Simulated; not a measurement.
Data sheet: SnO2 (DFT)

SnO2:
```xyz
6
Lattice="3.5927 0.0000 0.0000 0.0000 3.5927 0.0000 0.0000 0.0000 5.5306" Properties=species:S:1:pos:R:3 pbc="T T T"
Sn     0.0000     0.0000     0.0000
Sn     1.7963     1.7963     2.7653
O      0.0000     1.7963     0.9787
O      0.0000     1.7963     3.7440
O      1.7963     0.0000     1.7866
O      1.7963     0.0000     4.5519
```

Space group P4_2/nmc (No. 137); conventional cell a = b = 3.5927 Å, c = 5.5306 Å, α = β = γ = 90.00°.

Method: PBE (plane waves, PAW). Structure relaxed to zero pressure with the same functional. Other levels are named where they apply.

Cell and energy:

- Volume per atom = 11.90 Å³
- Density = 7.01 g/cm³
- Formation energy from the elements (no fitted shifts) = -1.44 eV/atom

Electronic structure:

- Band gap = 0.78 eV (indirect)
- Valence-band maximum = at M
- Conduction-band minimum = at Γ
- Smallest direct gap on the standard path = 0.83 eV
- Electron effective mass = 0.13, 0.13, 0.16 mₑ (principal values)
- Electron effective mass with spin–orbit coupling = 0.13, 0.13, 0.16 mₑ (principal values)
- Gap with spin–orbit coupling = 0.79 eV

Mechanics:

Bulk modulus (Birch–Murnaghan fit): 124 GPa
Pressure derivative B′: 6.6

A made-up cell: these elements were put on the sites of a structure type; neither database checked (COD, Materials Project) lists it. It is not the phase usual at ambient conditions (space group No. 136). The PBE relaxation kept the symmetry of its start; its stability against distortions is not shown here. The references are the lowest solids computed at this level, not always the standard phases (solids in place of the gases). Scalar-relativistic: spin–orbit coupling is off unless named, which matters more the heavier the elements.

Potentials: the earlier of the program's two PAW sets.
